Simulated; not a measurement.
Input and command of a plane-wave DFT calculation:

```yaml
crystal:
  lattice:
    - [4.388437543, 0.0, 0.0]
    - [-2.1942187715, 3.8004983952, 0.0]
    - [0.0, 0.0, 7.6667087474]
  atoms:
    - { symbol: Ta, position: [0.3333333333, 0.6666666667, 0.25], spin: 1.5 }
    - { symbol: Ta, position: [0.6666666667, 0.3333333333, 0.75], spin: 1.5 }
    - { symbol: F, position: [0.0, 0.0, 0.25] }
    - { symbol: F, position: [0.0, 0.0, 0.75] }
    - { symbol: F, position: [0.3333333333, 0.6666666667, 0.5833] }
    - { symbol: F, position: [0.6666666667, 0.3333333333, 0.0833] }
    - { symbol: F, position: [0.3333333333, 0.6666666667, 0.9167] }
    - { symbol: F, position: [0.6666666667, 0.3333333333, 0.4167] }
basis:
  ecutwfc: 420
kpoints:
  mp_grid: { grid: [6, 6, 2] }
hamiltonian:
  xc: pbe
scf:
  occupations: { method: gaussian, width: 0.1 }
  lower_state_search: "off"
output:
  forces: true
  stress: true
  eigenvalues: true
  populations: true
magnetization:
  spin_polarized: true
relax:
  adjacent_minimum: "off"
  f_tol: 0.04
  max_steps: 70
  cell: { stress_tol: 0.4 }
```

```bash
dft run input.yaml --threads 1 --pin off --max-ram 2560MiB --backend cpu --events-out ev --progress --plain --runs-dir out
```

Processor: Intel(R) Xeon(R) Platinum 8488C (Sapphire Rapids), 1 thread, on a host shared with other jobs.

Problem. Estimate time, memory and problem size.

Solution. About 77 s on 1 thread of Intel(R) Xeon(R) Platinum 8488C (Sapphire Rapids), on a shared host, peak memory 0.51 GiB. It solves 44 bands at 14 k points (the mesh reduced by the symmetry that the task leaves, which can be less than the crystal's) with about 1763 plane waves (on the last cell), in 73 SCF iterations over 10 ionic steps.
